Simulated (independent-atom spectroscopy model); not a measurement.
Electron backscattering and penetration of TbCd

Material: TbCd, density 8.654 g/cm³ (from a cell in the Crystallography Open Database). Monte Carlo simulation with 6000 electron tracks, free-atom Dirac elastic cross sections and the Joy-Luo stopping power; no straggling, secondaries or channelling.

Beam tilt 30° from the normal.

```
beam (keV)  backscatter coefficient  mean exit energy / beam energy  depth holding 99 % of tracks (nm)  median deposition depth (nm)  radius holding 90 % of exits (nm)
         2                     0.44                            0.73                                 39                            10                                 18
         3                     0.45                            0.74                                 66                            18                                 31
        20                     0.47                            0.77                               1100                           310                                590
```

Run: 0.54 s of CPU time on 1 thread of Intel(R) Xeon(R) Processor @ 2.60GHz (shared host), peak memory 0.87 GiB.
